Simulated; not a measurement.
Data:

CaZn2As2:
```xyz
5
Lattice="4.1195 0.0000 0.0000 -2.0598 3.5676 0.0000 0.0000 0.0000 6.9057" Properties=species:S:1:pos:R:3 pbc="T T T"
Ca     0.0000     0.0000     0.0000
Zn     0.0000     2.3784     4.3562
Zn     2.0598     1.1892     2.5495
As     0.0000     2.3784     1.7769
As     2.0598     1.1892     5.1288
```

This is the PBEsol-relaxed structure. Tensor components refer to the Cartesian frame of this cell.

**Question.** All from plane-wave PAW PBEsol, unless another level is named. Predict the HSE06 gap on the PBEsol cell.

**Answer.** 1.30 eV.

**Question.** Next, the hole effective mass, band 2 of 2 at the edge?

**Answer.** 0.060 along x, 0.50 along z (mₑ).

**Question.** And the electron effective mass?

**Answer.** 0.13, 0.13, 13 mₑ (principal values).

**Question.** Give the hole effective mass with spin–orbit coupling.

**Answer.** 0.095, 0.095, 0.49 mₑ (principal values).

**Question.** Predict the formation energy from the elements (no fitted shifts).

**Answer.** -63 kJ/mol-atom.

Space group P-3m1. The workflow started from a Materials Project entry (that database holds measured and hypothetical structures alike); the Crystallography Open Database files this formula in space group No. 164, but the cells were not matched. Its standing as an ambient phase is unchecked. The cell was relaxed with PBEsol under the symmetry of its start; whether a distortion lowers the energy is not shown. The references are the lowest solids computed at this level, not always the standard phases. Spin–orbit coupling is left out wherever it is not named.

Potentials: the later of the program's two PAW sets.
